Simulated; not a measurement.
Data:

Na$_{2}$Te:
```
Na2Te
1.0
    0.00000     3.66574     3.66574
    3.66574     0.00000     3.66574
    3.66574     3.66574     0.00000
Na Te
2 1
Direct
  0.25000   0.25000   0.25000
  0.75000   0.75000   0.75000
  0.00000   0.00000   0.00000
```

This is the PBE-relaxed structure.

### Question
All from DFT-PBE with PAW potentials, unless another level is named. Give the electron effective mass.

### Answer
0.21 mₑ (isotropic).

### Question
And the hole effective mass, band 2 of 3 at the edge?

### Answer
1.6 along [100], 1.6 along [110], 4.0 along [111] (mₑ).

Space group Fm-3m (anti-fluorite). The workflow started from an entry of the Crystallography Open Database (COD). Whether it is the stable phase at ambient conditions was not checked. The PBE relaxation kept the symmetry of its start; its stability against distortions is not shown here. Scalar-relativistic: spin–orbit coupling is off unless named, which matters more the heavier the elements.

Potentials: the later of the program's two PAW sets.

Edges and masses are those of Kohn–Sham bands, whose gap is no quasiparticle gap.
